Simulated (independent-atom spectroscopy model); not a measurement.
# SmBi₂BrO₄: photoelectron survey

Material: SmBi₂BrO₄, density 8.422 g/cm³ (from a cell in the Crystallography Open Database). Simulated survey. Each area is atoms × Dirac-Hartree-Slater cross section × dipole angular factor (unpolarised light) × TPP-2M mean free path, with flat transmission and tabulated elemental binding energies, so there are no chemical shifts. The TPP-2M gap parameter is set to 0, which shortens the paths if the solid is an insulator. Listed are full shells bound by more than 14 eV, with kinetic energy above 150 eV and area above 1 % of the strongest (a doublet is listed only if both partners pass the cuts on binding and kinetic energy, and then whole if its stronger partner passes 1 %); Auger lines and the 2s levels of N, O and F are left out, and shallow levels are bands in real solids.

Conditions: photon energy 1486.7 eV, 60° between source and analyser.

Peaks as binding energy (eV) (assignment, relative intensity): 21.3 (Sm 5p, 3.1), 23.8 (Bi 5d5/2, 14.0), 26.9 (Bi 5d3/2, 9.8), 37.4 (Sm 5s, 1.1), 69.0 (Br 3d5/2, 6.4), 70.0 (Br 3d3/2, 4.4), 92.6 (Bi 5p3/2, 11.0), 119.0 (Bi 5p1/2, 4.2), 129.0 (Sm 4d, 34.3), 157.0 (Bi 4f7/2, 100.0), 159.3 (Bi 5s, 4.3), 162.3 (Bi 4f5/2, 78.3), 182.0 (Br 3p3/2, 12.3), 189.0 (Br 3p1/2, 6.3), 247.4 (Sm 4p3/2, 12.9), 257.0 (Br 3s, 5.6), 265.6 (Sm 4p1/2, 5.9), 347.2 (Sm 4s, 4.9), 440.1 (Bi 4d5/2, 82.5), 464.0 (Bi 4d3/2, 54.5), 532.0 (O 1s, 34.9), 678.8 (Bi 4p3/2, 33.5), 805.2 (Bi 4p1/2, 9.5), 939.0 (Bi 4s, 8.0), 1083.4 (Sm 3d5/2, 62.5), 1110.9 (Sm 3d3/2, 41.1).
